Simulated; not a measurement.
YGeO in space group P4/nmm (No. 129; Y on 2c, Ge on 2a, O on 2c) at seven volumes, plane-wave PAW PBEsol, shape and atoms relaxed at each. One row is withheld.

```csv
V (Å³/atom),P (GPa)
14.236,13.64
14.705,8.29
15.175,3.79
15.644,0.00
16.113,-3.18
16.583,-5.83
17.052,?
```

Problem. Fit the shown pressures and predict the withheld one.

Solution. Third-order Birch–Murnaghan: P = (3/2)B₀(x^(7/2) − x^(5/2))[1 + (3/4)(B′ − 4)(x − 1)] with x = (V₀/V)^(2/3). Least squares on the six rows gives V₀ = 15.645 Å³/atom, B₀ = 115.3 GPa, B′ = 4.79. At V = 17.052, x = 0.9442 and P = -8.08 GPa. The run itself gave -8.02 GPa.

The start of the workflow was typed in or built on a structure type; neither database checked (COD, Materials Project) lists it. Whether it is the stable phase at ambient conditions was not checked. Symmetry was held in the PBEsol relaxation; its stability against distortions is not shown here. The run is not spin-polarised. The volume moved by -16 % from the start of the relaxation.

Potentials: the earlier of the program's two PAW sets. The files were generated under PBE; for other functionals the program regenerates the frozen cores, and for LDA and PBEsol the local potential too.
